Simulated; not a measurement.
LaScO3 in space group Pnma (No. 62; La on 4c, Sc on 4a, O on 4c, O on 8d) under volume change, DFT-LDA with PAW potentials, shape and atoms relaxed at each volume.

```csv
V (Å³/atom),E − E(relaxed) (meV/atom),P (GPa),gap on the k-mesh (eV)
11.573,68.0,20.67,3.97
11.954,[?],[?],[?]
12.336,6.8,5.83,3.93
12.717,0.0,-0.01,3.90
13.099,[?],[?],[?]
13.480,23.2,-9.23,3.82
13.862,49.5,-12.80,3.77
```

### Question
Fill in the missing entries.

### Answer

- 11.954, E − E(relaxed) (meV/atom): 28.6
- 11.954, P (GPa): 12.66
- 11.954, gap on the k-mesh (eV): 3.96
- 13.099, E − E(relaxed) (meV/atom): 6.1
- 13.099, P (GPa): -4.99
- 13.099, gap on the k-mesh (eV): 3.86

### Question
What does a third-order Birch–Murnaghan fit give for V₀, B₀ and B′?

### Answer
V₀ = 12.72 Å³/atom, B₀ = 179 GPa, B′ = 4.3.

### Question
How does the gap respond to pressure near equilibrium?

### Answer
dE_g/d ln V ≈ -1.2 eV, so dE_g/dP = −(dE_g/d ln V)/B₀ ≈ 6.5 meV/GPa (for the gap sampled on this mesh).

The LDA relaxation kept the symmetry of its start; of distortions, only those at the zone centre were tested. No spin polarisation was allowed. Scalar-relativistic: spin–orbit coupling is off unless named, which matters more the heavier the elements.

Potentials: the later of the program's two PAW sets.
